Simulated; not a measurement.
What settings do to one calculation: 

unnamed code (PAW, plane waves), atoms fixed. The base input:

```yaml
crystal:
  lattice:
    - [4.769046, 0.000000, 0.000000]
    - [0.000000, 4.769046, 0.000000]
    - [0.000000, 0.000000, 6.424202]
  atoms:
    - { symbol: Sn, position: [0.000137, 0.980664, 0.995405] }
    - { symbol: Sn, position: [0.004356, 0.002013, 0.505991] }
    - { symbol: Sn, position: [0.497431, 0.524652, 0.253808] }
    - { symbol: Sn, position: [0.506794, 0.488763, 0.747862] }
    - { symbol: O, position: [0.308641, 0.302866, 0.993432] }
    - { symbol: O, position: [0.700032, 0.700359, 0.005236] }
    - { symbol: O, position: [0.685117, 0.699130, 0.500979] }
    - { symbol: O, position: [0.183934, 0.792549, 0.253885] }
    - { symbol: O, position: [0.197224, 0.809367, 0.737969] }
    - { symbol: O, position: [0.809861, 0.195603, 0.250533] }
    - { symbol: O, position: [0.812316, 0.196948, 0.753365] }
    - { symbol: Br, position: [0.311354, 0.298239, 0.508464] }
    - { symbol: H, position: [0.740523, 0.559770, 0.489860] }
kpoints:
  mp_grid: { grid: [2, 2, 2], shift: [0.5, 0.5, 0.5] }
hamiltonian:
  xc: pbesol
scf:
  occupations: { method: fermi_dirac, width: 0.01 }
output:
  forces: true
  eigenvalues: true
  stress: true
  populations: true
```

Command:

```sh
dft run in.yaml --threads 8 --pin off --max-ram 13300MiB --runs-dir r --events-out ev --progress --plain
```

It converged in 7 iterations and 0.9 s of wall time on 8 threads of a Platinum 8488C processor, on a host shared with other runs; peak host memory 0.56 GiB; largest force component 30.50 eV/Å, pressure 69.17 GPa. The cutoff was the default, 420 eV. The base isn't a converged reference: it has few k points, and its atoms are unrelaxed, some of them close together, so close that their PAW spheres overlap, which can drive the changes below. Each run below changes the keys shown and caps the iterations.

| run | changed | ending | iterations | free energy less the base (meV per atom) | rms change of forces (eV/Å) | change of pressure (GPa) | wall time (s, shared host) |
| --- | --- | --- | --- | --- | --- | --- | --- |
| 1 | mixing beta 0.6, dr2_threshold 0.0001, max_iter 60 | converged | 6 | 0.0 | 0.001 | 0.00 | 1 CPU |
| 2 | max_iter 2, ecutrho_ratio 8 | not converged | – | – | – | – | – |
| 3 | mixing beta 1.0, max_iter 70 | converged | 9 | 0.0 | 0.000 | 0.00 | 0.9 CPU |
| 4 | width 0.001 eV, occupations cold, max_iter 70, k points a 2×2×2 mesh centred on Γ | converged | 7 | 8.3 | 0.466 | -1.79 | 0.9 CPU |
| 5 | xc r2scan, ecutwfc 480 eV, max_iter 50 | converged | 8 | other zero | 0.435 | 1.50 | 2 CPU |
| 6 | ecutwfc 650 eV, max_iter 90, total_charge 2 | converged | 8 | other zero | 0.641 | -15.71 | 1.4 CPU |
| 7 | max_iter 80, k points a 1×1×2 mesh centred on Γ | converged | 12 | -202.3 | 0.439 | -2.53 | 0.7 CPU |
| 8 | occupations methfessel_paxton, mixing beta 1.5, max_iter 90 | refused | – | – | – | – | – |
| 9 | mixing algorithm anderson, initial_magnetization 1, max_iter 50, total_charge -2 | converged | 18 | other zero | 0.940 | 12.12 | 2.4 CPU |
| 10 | n_extra_bands 1, max_iter 70 | converged | 10 | 0.0 | 0.000 | 0.00 | 0.8 CPU |

«Other zero»: another functional, charge or dispersion term moves the zero of energy, so the difference says nothing of accuracy.

Question: Which changes leave the result alone, and which of the same physical model moves the forces most?

Answer: The forces move by under 0.002 eV/Å in runs 1, 3, 10. Run 4 (width 0.001 eV, occupations cold, max_iter 70, k points a 2×2×2 mesh centred on Γ) moves them most among the runs with the same functional, charge and dispersion term, by 0.466 eV/Å.

Question: Why did some runs give no result?

Answer: - run 2: did not converge after 2 iterations: dr2 = 5.05e-2 (threshold 1.00e-7), under the density mixer `msr1`, which `scf.mixing.algorithm: auto` chose by the deck's other keys (type `scf.mixing.algorithm: msr1` to keep it);
- run 8: invalid value for `scf.mixing.beta`: must be finite and in (0, 1]; got 1.5

Hardware for the timed runs behind this: 8 threads of Intel Xeon Platinum 8488C. The machines were shared with other jobs. The program was a development build.
